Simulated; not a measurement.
A starting guess for ZrB$_{2}$:

```yaml
crystal:
  lattice:
    - [-1.56535, 1.56535, 3.83127]
    - [1.56535, -1.56535, 3.83127]
    - [1.56535, 1.56535, -3.83127]
  atoms:
    - { symbol: Zr, position: [0.00000, 0.00000, 0.00000] }
    - { symbol: B, position: [0.33530, 0.33530, 0.00000] }
    - { symbol: B, position: [0.66470, 0.66470, 0.00000] }
```

Question: What pressure and largest force component does PBEsol (plane waves, PAW) find here?

Answer: -7.2 GPa and 0.68 eV/Å.

Question: Cell and atoms are relaxed under the start's symmetry. What changes?

Answer: The volume shrinks by 2.1 % and the energy changes by -894 meV/atom; space group I4/mmm. Structure at the end of this first relaxation, on a coarse k-mesh:
```yaml
crystal:
  lattice:
    - [-1.71221, 1.71221, 3.13601]
    - [1.71221, -1.71221, 3.13601]
    - [1.71221, 1.71221, -3.13601]
  atoms:
    - { symbol: Zr, position: [0.00000, 0.00000, 0.00000] }
    - { symbol: B, position: [0.37572, 0.37572, 0.00000] }
    - { symbol: B, position: [0.62428, 0.62428, 0.00000] }
```

The cell is a constructed one: a structure type filled with these elements; neither database checked (COD, Materials Project) lists it. It is not the phase usual at ambient conditions (space group No. 191). The cell was relaxed with PBEsol under the symmetry of its start; its stability against distortions is not shown here. No spin polarisation was allowed.

Potentials: the later of the program's two PAW sets.
